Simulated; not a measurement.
Hf3N4:
```xyz
14
Lattice="-3.3540 3.3540 3.3540 3.3540 -3.3540 3.3540 3.3540 3.3540 -3.3540" Properties=species:S:1:pos:R:3 pbc="T T T"
Hf     2.5155     0.0000     1.6770
Hf     0.8385     0.0000     5.0310
Hf     1.6770     2.5155     0.0000
Hf     5.0310     0.8385     0.0000
Hf     0.0000     1.6770     2.5155
Hf     0.0000     5.0310     0.8385
N      0.4350     0.4350     0.4350
N     -0.4350     2.9191     0.4350
N      2.9191     0.4350    -0.4350
N      0.4350    -0.4350     2.9191
N      2.1120     2.1120     2.1120
N      1.2420     4.5961    -1.2420
N     -1.2420     1.2420     4.5961
N      4.5961    -1.2420     1.2420
```

Relaxed with r²SCAN. Special points in fractions of this cell's reciprocal vectors: Γ (0.000, 0.000, 0.000); H (0.500, -0.500, 0.500); N (0.000, 0.000, 0.500); P (0.250, 0.250, 0.250).

Q: List the band energies nearest the valence-band maximum at these points for plane-wave PAW r²SCAN.

A: In eV from the valence-band maximum; about four levels below and three above (degenerate sets whole), none deeper than 8.9 eV; points with the same levels are listed once.

```json
[
 {"k": "Γ", "below": "-1.39 -1.39 -1.39 0.00 0.00 0.00", "above": "1.36 1.36 2.14 2.14 2.14"},
 {"k": "H", "below": "-0.59 -0.59 -0.59 -0.59", "above": "4.10 4.10 4.10 4.10 4.10 4.10"},
 {"k": "N", "below": "-1.66 -1.66 -0.88 -0.88", "above": "2.92 2.92 2.99 2.99"},
 {"k": "P", "below": "-1.86 -1.86 -1.86 -1.86 -1.46 -1.46", "above": "3.08 3.08 3.58 3.58 3.58 3.58"}
]
```

Space group I-43d. The cell was relaxed with r²SCAN under the symmetry of its start. No spin polarisation was allowed. Scalar-relativistic: spin–orbit coupling is off unless named, which matters more the heavier the elements.

Potentials: the later of the program's two PAW sets.
